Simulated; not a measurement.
LiAlO2:
```xyz
4
Lattice="1.4127 0.8156 4.7831 -1.4127 0.8156 4.7831 0.0000 -1.6313 4.7831" Properties=species:S:1:pos:R:3 pbc="T T T"
Li     0.0000     0.0000     0.0000
Al     0.0000     0.0000     7.1747
O      0.0000     0.0000     3.4209
O      0.0000     0.0000    10.9285
```

Relaxed with PBE. Special points in fractions of this cell's reciprocal vectors: Γ (0.000, 0.000, 0.000); T (0.500, 0.500, 0.500); H2 (0.814, 0.186, 0.500); H0 (0.500, -0.186, 0.186); L (0.500, 0.000, 0.000); S0 (0.343, -0.343, 0.000); S2 (0.657, 0.000, 0.343); F (0.500, 0.000, 0.500).

Task: List the band energies nearest the valence-band maximum at these points for PBE in a plane-wave PAW code.

Result: In eV from the valence-band maximum; about four levels below and three above (degenerate sets whole), none deeper than 8.9 eV; points with the same levels are listed once.

```tsv
k	below	above
Γ	-0.90 -0.90 -0.17 -0.12 -0.12	6.17 8.19 13.72
T	-0.86 -0.86 -0.18 -0.18	7.16 8.55 12.54
H2	-3.93 -2.79 -1.08 -0.99	10.41 10.75 11.99
L	-1.87 -1.84 -1.83 -0.97	9.39 10.86 11.09
S0	-4.03 -2.86 -1.06 -1.01	10.44 10.86 12.02
F	-2.06 -1.68 -0.72 -0.59	8.06 9.78 11.02
```

Space group R-3m. The first step of the workflow began from a Materials Project structure, measured or hypothetical; the Crystallography Open Database copy checked does not list it. COD files the formula under space group No. 92, so this cell is another polymorph or a model. Its standing as an ambient phase is unchecked. The cell was relaxed with PBE under the symmetry of its start; its stability against distortions is not shown here.

Potentials: the later of the program's two PAW sets.
